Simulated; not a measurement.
A slice through hypothetical GaAs (rock salt). The slice is one period of a {100} plane (indices of the conventional cell) through atoms, with edges u (3.77 Å) and v (3.77 Å, at 90° to u); positions are given as fractions (u, v).

Method: r2SCAN (plane waves to 500 eV, PAW, scalar-relativistic). k mesh 15×15×15. These are valence fields of a PAW run, semicore shells included where kept as valence: close to a nucleus they are smooth pseudo fields. GaAs was placed on the rocksalt prototype; in this space group it isn't among the measured cells at hand, so it is a hypothetical phase, unless it forms under other conditions; the measured ambient cells at hand have space group No. 216. GaAs was relaxed with its symmetry unable to fall.

```
|8888775533221111000000000011112233557788|
|7777664433221111000000000011112233446677|
|5555443322221111110000001111112222334455|
|3333332222221111111111111111112222223333|
|2222222222111111112222221111111122222222|
|1111111111112222223333332222221111111111|
|1111111111112233334455443333221111111111|
|0000001111112233557777775533221111110000|
|0000000011223344778899887744332211000000|
|0000000011223355779999997755332211000000|
|0000000011223344778899887744332211000000|
|0000001111112233557777775533221111110000|
|1111111111112233334455443333221111111111|
|1111111111112222223333332222221111111111|
|2222222222111111112222221111111122222222|
|3333332222221111111111111111112222223333|
|5555443322221111110000001111112222334455|
|7777664433221111000000000011112233446677|
|8888775533221111000000000011112233557788|
|9988775533221111000000000011112233557788|
```
Scale: ten equal steps from -1.00 (start of '0') to 1.72 (end of '9'), in the order '0123456789'. Values: log₁₀ of the valence density in e/Å³. The map has 20 points along u (two characters each, u = 0 at the left) and 20 along v (v = 0 in the bottom row). The scale is logarithmic, as a density can span decades between atoms and voids.

Q: Where are the atoms on this slice, and which are they?

A: As at (0.00, 0.00); Ga at (0.50, 0.50).
